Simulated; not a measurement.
**Ca3Si4Ir4: predicting SCF behaviour**

We look at Ca3Si4Ir4: an experimental structure (space group I-43m), with 11 atoms per cell. Source: COD entry 1532208; it may be a high-temperature, high-pressure or metastable form.

```
CELL_PARAMETERS angstrom
-3.70855 3.70855 3.70855
3.70855 -3.70855 3.70855
3.70855 3.70855 -3.70855
ATOMIC_POSITIONS crystal
Si 0.63120 0.63120 0.63120
Si 0.36880 0.00000 0.00000
Si 0.00000 0.00000 0.36880
Si 0.00000 0.36880 0.00000
Ir 0.27562 0.27562 0.27562
Ir 0.72438 0.00000 0.00000
Ir 0.00000 0.00000 0.72438
Ir 0.00000 0.72438 0.00000
Ca 0.00000 0.50000 0.50000
Ca 0.50000 0.00000 0.50000
Ca 0.50000 0.50000 0.00000
```

Atoms are numbered from 1 in the order listed.

Computed with DFT, PBEsol, PAW, plane waves, scalar-relativistic.

```yaml
plane_wave_cutoff: 420 eV
k_point_mesh: 4×4×4 (Γ-centred)
occupations: Fermi–Dirac smearing, 0.1 eV
valence_electrons: 114
spin: off
```

The starting density is a sum of atomic densities corrected by a trained network, so it is already close to self-consistency.

Default run: converged in 7 iterations, with no gap on the k-mesh. The search for lower states is off, and runs that name a mixer don't switch to direct minimisation.

(1) Change to Fermi–Dirac smearing, width 0.8 eV (limit 80 iterations). Does it converge, and to what?

(2) Outcome with Broyden, β 0.3, history 2, no preconditioner (limit 80 iterations)?

(3) Outcome with Fermi–Dirac width 0.01 eV, no switch to direct minimisation (limit 80 iterations)?

(4) Rank these settings by the iterations they needed, fewest first.
A. Broyden, β 1.0, history 2, no preconditioner
B. Broyden, β 0.5, preconditioner LDOS
C. linear mixing, β 0.2, no preconditioner
D. Anderson, β 1.0, history 8, no preconditioner
E. Broyden, β 0.3, history 2, no preconditioner

## Answers

(1) Converged in 8 iterations: free energy shifted by -436 meV/atom, zero-width estimate shifted by +66.5 meV/atom, so these numbers say nothing of the material, forces change by up to 0.063 eV/Å, pressure 3.5 GPa against -1.2.

(2) Converged in 10 iterations: the same free energy.

(3) Converged in 7 iterations: free energy shifted by +8.9 meV/atom, zero-width estimate shifted by +2.1 meV/atom, forces change by up to 0.002 eV/Å.

(4) B (7), D (8), E (10), A (17), C (26).

Run times: 8 timed runs behind this (inputs of 11 atoms) took 3.6 to 10 s of wall time each (median 4.9 s), on 2 threads of Intel Xeon Platinum 8375C (Ice Lake). Launch command: `dft run input.yaml --threads 2 --pin off --max-ram 5120MiB --backend cpu --events-out ev --progress --plain --runs-dir out`. The hosts were shared with other jobs. The program was a development build.
